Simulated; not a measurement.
A run. Input:

Input:
```yaml
crystal:
  lattice:
    - [4.7263155213, 0.0, 0.0]
    - [0.0, 4.7263155213, 0.0]
    - [0.0, 0.0, 4.7263155213]
  atoms:
    - { symbol: Lu, position: [0.5, 0.0, 0.5] }
    - { symbol: Lu, position: [0.0, 0.5, 0.5] }
    - { symbol: Lu, position: [0.5, 0.5, 0.0] }
    - { symbol: Sn, position: [0.0, 0.0, 0.0] }
    - { symbol: C, position: [0.5, 0.5, 0.5] }
kpoints:
  mp_grid: { grid: [9, 9, 9] }
  band_path:
    path:
      - [[0.0, 0.0, 0.0], [0.0, 0.5, 0.0], [0.5, 0.5, 0.0], [0.0, 0.0, 0.0], [0.5, 0.5, 0.5], [0.0, 0.5, 0.0]]  # Γ-X-M-Γ-R-X
      - [[0.5, 0.5, 0.5], [0.5, 0.5, 0.0]]  # R-M
    npoints: 18
hamiltonian:
  xc: r2scan
  pseudopotentials: { kind: paw }
scf:
  n_extra_bands: 10
  convergence: { dr2_threshold: 0.0000000001 }
  occupations: { method: gaussian, width: 0.05 }
checkpoint: { write: metal.run }
output:
  forces: true
  stress: true
  eigenvalues: true
  cutoff_correction: 700 eV
  dos:
    e_range: [-15.0, 12.0]
    de: 0.05
    nscf_kmesh: { grid: [13, 13, 13] }
    projected: { site_lists: { cell: [C, Lu, Sn] } }
```

Output (shortened):

```
Lu: projections on atomic orbitals take those of the free atom [Kr 4d10] 4f14 5s2 5p6 5d1 6s2, of charge +0.00 (hamiltonian.pseudopotentials.projection_atoms) …
Pseudopotential: Lu, paw, valence charge 25
Pseudopotential: Sn, paw, valence charge 14
Pseudopotential: C, paw, valence charge 4
Functional definition: r2SCAN
Crystal: 5 atoms, lattice volume = 105.577 Å³
Basis set: ecut = 500 eV, 2721 PW (Γ), exchange–correlation on 144×144×144 points (64 copies of the dense FFT grid, shifted against one another)
Bands: 57, of which v1, the nominal top of the filled ones, is band 47 counted from 1 (46 counted from 0)
Symmetry: 48 space group operations
Space group: Pm-3m (ITA 221), of the structure as read, at distance tolerance 4.7e-5 Å
k-points: 35 of 729
SCF iter   1: F=—  HF=-50525.283971 eV  |F-HF|=—  |Δ(HF+E_count)|=         —  Δρ=9.73e-3  dr2=7.75e-2  dr2_τ=1.61e-1  ethr=1.77e-3  ⟨swp⟩=5.5  Hψ=7955  notcnv=0  defer=8
preconditioner: auto → Kerker (q_TF=auto, 2.671 Å⁻¹)
SCF iter   2: F=—  HF=-50525.350511 eV  |F-HF|=—  |Δ(HF+E_count)|=   6.65e-2  Δρ=7.20e-3  dr2=3.06e-2  dr2_τ=9.31e-3  ethr=8.33e-5  ⟨swp⟩=4.0  Hψ=6167  notcnv=0  defer=128
SCF iter   3: F=—  HF=-50525.310701 eV  |F-HF|=—  |Δ(HF+E_count)|=   3.98e-2  Δρ=3.66e-3  dr2=9.23e-3  dr2_τ=3.70e-4  ethr=3.29e-5  ⟨swp⟩=3.8  Hψ=5281  notcnv=0  defer=128
SCF iter   4: F=—  HF=-50525.312759 eV  |F-HF|=—  |Δ(HF+E_count)|=   2.06e-3  Δρ=1.88e-3  dr2=4.50e-3  dr2_τ=5.99e-4  ethr=9.92e-6  ⟨swp⟩=2.0  Hψ=3703  notcnv=0  defer=128
SCF iter   5: F=—  HF=-50525.312100 eV  |F-HF|=—  |Δ(HF+E_count)|=   6.59e-4  Δρ=6.94e-4  dr2=4.89e-4  dr2_τ=8.69e-6  ethr=4.84e-6  ⟨swp⟩=2.0  Hψ=2867  notcnv=0  defer=128
SCF iter   6: F=—  HF=-50525.312044 eV  |F-HF|=—  |Δ(HF+E_count)|=   5.61e-5  Δρ=1.50e-4  dr2=3.74e-5  dr2_τ=8.67e-7  ethr=5.25e-7  ⟨swp⟩=2.0  Hψ=2969  notcnv=0  defer=128
SCF iter   7: F=—  HF=-50525.312047 eV  |F-HF|=—  |Δ(HF+E_count)|=   3.24e-6  Δρ=1.09e-4  dr2=1.23e-5  dr2_τ=2.81e-7  ethr=4.03e-8  ⟨swp⟩=2.0  Hψ=3421  notcnv=0  defer=128
SCF iter   8: F=—  HF=-50525.312046 eV  |F-HF|=—  |Δ(HF+E_count)|=   4.54e-7  Δρ=3.82e-5  dr2=1.98e-6  dr2_τ=8.15e-8  ethr=1.32e-8  ⟨swp⟩=2.0  Hψ=2974  notcnv=0  defer=128
SCF iter  13: F=-50525.312046 eV  HF=-50525.312046 eV  |F-HF|=2.91e-11  |Δ(HF+E_count)|=  1.96e-10  Δρ=1.45e-7  dr2=1.62e-11  dr2_τ=9.70e-13  ethr=1.00e-12  ⟨swp⟩=5.2  Hψ=8564  notcnv=0
SCF 1 converged in 13 iterations: F = -50525.312046 eV  dr2 = 1.62e-11
NSCF: frozen V_eff on 110 k-points
NSCF: frozen V_eff on 84 k-points
SCF converged after 13 iterations
Free energy (F): -50525.312046 eV
Harris-Foulkes:  -50525.312046 eV  (|F-HF|=2.91e-11)
Internal energy: -50525.308119 eV  (E = F + TS)
E sigma→0 (E₀):  -50525.310083 eV
Entropy (-TS):   -0.003927 eV (-0.785 meV/atom)
Estimated correction to a cutoff of 700 eV: -0.007895 eV
Fermi energy:    15.437533 eV
--- Per-component energies (eV) ---
  E_band       = 65.251852
  E_kinetic    = 1541.575204
  E_local      = -20808.506966  (includes V_loc(G=0)·N_el)
  E_nonlocal   = 1701.174884
  E_hartree    = 8956.204969
  E_xc         = -1068.812728
  E_vxc        = -1050.853741  (∫ρ·V_xc dr)
  E_paw        = -26413.578353  (= ΣΔE_a)
  E_vpaw       = 711.635596  (= ΣTr[D̂ρ^β])
  E_aug_tail   = 0.000040  (compensation charges beyond the density's cutoff)
  E_vtau       = 57.816956  (kinetic-family band-sum trace: ∫τ·v_τ [+ j·A + Jᵃ·Aᵃ] dr)
  E_ewald      = -14436.108285
  E_core_change = 2.743115  (= ΣΔE_core)
  E_smearing   = -0.003927  (= −TS)
  E_closure    = 0.000000  (closes the sum)
  Σ components = -50525.312046   (vs F -50525.312046, Δ=0.00e0)
  [band-id]    e_kinetic+e_local+e_nonlocal+2·e_hartree+e_vxc+e_vpaw+e_augmentation_tail+e_vtau = 65.251912   (vs E_band 65.251852, Δ=6.00e-5)
--- Forces (eV/Å), atoms counted from 1 ---
  atom   1  Lu     0.00000000     0.00000000     0.00000000
  atom   2  Lu     0.00000000     0.00000000     0.00000000
  atom   3  Lu     0.00000000     0.00000000     0.00000000
  atom   4  Sn     0.00000000     0.00000000     0.00000000
  atom   5  C      0.00000000     0.00000000     0.00000000
  max |Σ_I F_I| component: 0.0 eV/Å
--- Stress (GPa, compression-positive) ---
       -0.000114       0.000000       0.000000
        0.000000      -0.000114       0.000000
        0.000000       0.000000      -0.000114
  P = ⅓ Tr σ = -0.0001 GPa (-0.001 kbar)
--- Band table (eV; the first three rows and the last of 35) ---
  k-point 0: bands = ["-42.6348", "-42.5847", "-42.5847", "-12.9572", "-12.9572", "-12.9572", "-12.7344", "-12.7344", "-12.7344", "-12.4061", "-12.4061", "-12.4061", "-6.6273", "-6.6273", "-6.6273", "-6.6170", "-6.6170", "3.3809", "6.3422", "10.1097", …
  k-point 1: bands = ["-42.6335", "-42.5860", "-42.5847", "-12.9493", "-12.9493", "-12.9470", "-12.7371", "-12.7371", "-12.7357", "-12.4219", "-12.4118", "-12.4118", "-6.6273", "-6.6266", "-6.6266", "-6.6164", "-6.6161", "3.4642", "6.4044", "10.1098", …
  k-point 2: bands = ["-42.6297", "-42.5898", "-42.5846", "-12.9277", "-12.9277", "-12.9182", "-12.7456", "-12.7456", "-12.7390", "-12.4650", "-12.4266", "-12.4266", "-6.6272", "-6.6247", "-6.6247", "-6.6148", "-6.6140", "3.6898", "6.5701", "10.1039", …
  k-point 34: bands = ["-42.6022", "-42.6007", "-42.6007", "-13.0640", "-12.9769", "-12.9752", "-12.9752", "-12.5915", "-12.5915", "-12.5892", "-12.3091", "-12.3091", "-6.6290", "-6.6290", "-6.6290", "-6.6066", "-6.6066", "5.7069", "7.3775", "10.1236", …
```

Cost: around 60 core-seconds (rough) on shared cores.

The first step of the workflow began from a Materials Project structure, measured or hypothetical; the Crystallography Open Database copy checked does not list it. Whether it is the stable phase at ambient conditions was not checked. Symmetry was held in the r²SCAN relaxation; whether a distortion lowers the energy is not shown. Spin–orbit coupling is left out wherever it is not named.

Potentials: the later of the program's two PAW sets.

The program is a plane-wave DFT code.
